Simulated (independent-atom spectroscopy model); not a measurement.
# X-ray reflectivity of BaTiO₃ / Sc / InP

Model calculation of the specular X-ray reflectivity by Parratt recursion with Névot-Croce roughness and Henke factors; no beam divergence or background; θ is the grazing angle of incidence, not 2θ. Photon energy 8047.8 eV; layers from the top.

```tsv
layer	density (g/cm³)	thickness (nm)	roughness of its top (nm)
BaTiO₃	5.27	3.14	0.26
Sc	2.66	3.81	0.61
InP	4.81	substrate	0.95
```

```
θ (°)  log₁₀ R
  0.1    -0.03
 0.15    -0.06
  0.2    -0.09
 0.25    -0.15
  0.3    -0.60
 0.35    -1.82
  0.4    -1.81
 0.45    -1.72
  0.5    -1.71
 0.55    -1.76
  0.6    -1.85
 0.65    -1.97
  0.7    -2.11
 0.75    -2.28
  0.8    -2.46
 0.85    -2.66
  0.9    -2.86
 0.95    -3.05
    1    -3.21
 1.05    -3.35
  1.1    -3.45
 1.15    -3.55
  1.2    -3.64
 1.25    -3.74
  1.3    -3.85
 1.35    -3.97
  1.4    -4.10
 1.45    -4.21
  1.5    -4.30
 1.55    -4.35
  1.6    -4.37
 1.65    -4.37
  1.7    -4.38
 1.75    -4.38
  1.8    -4.40
 1.85    -4.43
  1.9    -4.47
 1.95    -4.51
    2    -4.56
 2.05    -4.62
  2.1    -4.67
 2.15    -4.74
  2.2    -4.80
 2.25    -4.86
  2.3    -4.93
 2.35    -4.99
  2.4    -5.05
 2.45    -5.12
  2.5    -5.18
 2.55    -5.24
  2.6    -5.30
 2.65    -5.36
  2.7    -5.41
 2.75    -5.46
  2.8    -5.51
 2.85    -5.56
  2.9    -5.60
 2.95    -5.64
    3    -5.68
 3.05    -5.73
```

The reflectivity stays below one half from 0.3° on. Away from its ends the grid shows 1 minimum deeper than 0.02 in log₁₀ R, and log₁₀ R is -5.7 at 3.05°.
